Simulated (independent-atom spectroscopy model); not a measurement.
Simulated ion backscattering from a thin film (Rutherford cross sections with L'Ecuyer screening, mean atomic weights, no energy loss or resonances); ideal resolution, and atoms about as light as the ion give no peak. Conditions: 2 MeV ⁴He ions, scattering angle 170°.

Task: Which composition gives this spectrum?

| energy (keV) | relative intensity |
| --- | --- |
| 1275 | 40.5 |
| 1660 | 65.1 |
| 1775 | 71.7 |
| 1810 | 100.0 |

In this model the signal per atom, relative to the largest, is 0.0675 for the peak at 1275, 0.325 for the peak at 1660, 0.717 for the peak at 1775, 1.00 for the peak at 1810.

A. Cs₂Rb₄Tb₃Cl₇
B. CsRb₂TbCl₆
C. Cs₂RbTbCl₆
D. Cs₂Rb₃TbCl₈

Result: B. Assignments: 1275 Cl, 1660 Rb, 1775 Cs, 1810 Tb. Intensity over signal per atom gives Cl 40.5/0.0675 ≈ 600, Rb 65.1/0.325 ≈ 200, Cs 71.7/0.717 ≈ 100, Tb 100.0/1.00 ≈ 100, in the ratio 6 : 2 : 1 : 1.
